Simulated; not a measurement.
K2TeOF4 in space group Cmcm (No. 63; Pearson symbol oS32) at seven volumes, plane-wave PAW r²SCAN, shape and atoms relaxed at each. One row is withheld.

| V (Å³/atom) | P (GPa) | gap on the k-mesh (eV) |
|---|---|---|
| 15.925 | 2.80 | 5.36 |
| 16.450 | 1.64 | 5.41 |
| 16.975 | 0.72 | 5.47 |
| 17.500 | 0.00 | 5.50 |
| 18.025 | -0.53 | 5.53 |
| 18.550 | ? | ? |
| 19.075 | -1.05 | 5.59 |

Question: Fit the shown pressures and predict the withheld one.

Answer: P = (3/2)B₀(x^(7/2) − x^(5/2))[1 + (3/4)(B′ − 4)(x − 1)] with x = (V₀/V)^(2/3). Least squares on the six rows gives V₀ = 17.510 Å³/atom, B₀ = 19.3 GPa, B′ = 9.57. At V = 18.550, x = 0.9623 and P = -0.84 GPa. The run itself gave -0.88 GPa.

Question: Do the same for the gap.

Answer: A parabola in y = ln(V/V₀) gives E_g = 5.50 + (1.2)y + (-3)y² eV; at y = 0.0577 that is 5.56 eV. The run gave 5.55 eV.

The first step of the workflow began from a Materials Project structure, measured or hypothetical; the Crystallography Open Database files this formula in space group No. 63, but the cells were not matched. Its standing as an ambient phase is unchecked. The cell was relaxed with r²SCAN under the symmetry of its start; whether a distortion lowers the energy is not shown. Scalar-relativistic: spin–orbit coupling is off unless named, which matters more the heavier the elements.

Potentials: the later of the program's two PAW sets.
